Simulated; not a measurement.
## Profile along the Si–Y line in hypothetical YSi (rock salt)

hypothetical YSi (rock salt)

```yaml
crystal:
  lattice:
    - [0.00000, 2.87174, 2.87174]
    - [2.87174, 0.00000, 2.87174]
    - [2.87174, 2.87174, 0.00000]
  atoms:
    - { symbol: Si, position: [0.00000, 0.00000, 0.00000] }
    - { symbol: Y, position: [0.50000, 0.50000, 0.50000] }
```

Fields along a shortest Si–Y line of a {100} plane (2.87 Å), from Si to Y, interpolated on the slice's grid (step about 0.2 Å). Calculation: PBEsol (plane waves to 420 eV, PAW, scalar-relativistic). k mesh 14×14×14. Near the nuclei the fields are pseudised (PAW); where an atom keeps semicore shells as valence, they peak there. YSi is run without spin polarisation. YSi was placed on the rocksalt prototype; in this space group it isn't among the measured cells at hand, so it is a hypothetical phase, unless it forms under other conditions. YSi was relaxed with its symmetry unable to fall.

```tsv
distance from Si (Å)	valence electron density (e/Å³)	electron localisation function
0.00	0.04	x
0.14	0.06	x
0.29	0.13	x
0.43	0.23	x
0.57	0.34	0.51
0.72	0.40	0.68
0.86	0.40	0.78
1.00	0.35	0.79
1.15	0.30	0.73
1.29	0.25	0.56
1.44	0.23	0.33
1.58	0.25	0.21
1.72	0.34	0.26
1.87	0.59	0.51
2.01	1.09	0.76
2.15	1.91	0.85
2.30	2.87	0.86
2.44	3.58	x
2.58	3.69	x
2.73	3.36	x
2.87	3.12	x
```

x: too close to a nucleus for the ELF to mean much.

Density on the Si–Y line (2.87 Å) at its midpoint: 0.23 e/Å³. ELF at that point: 0.33.
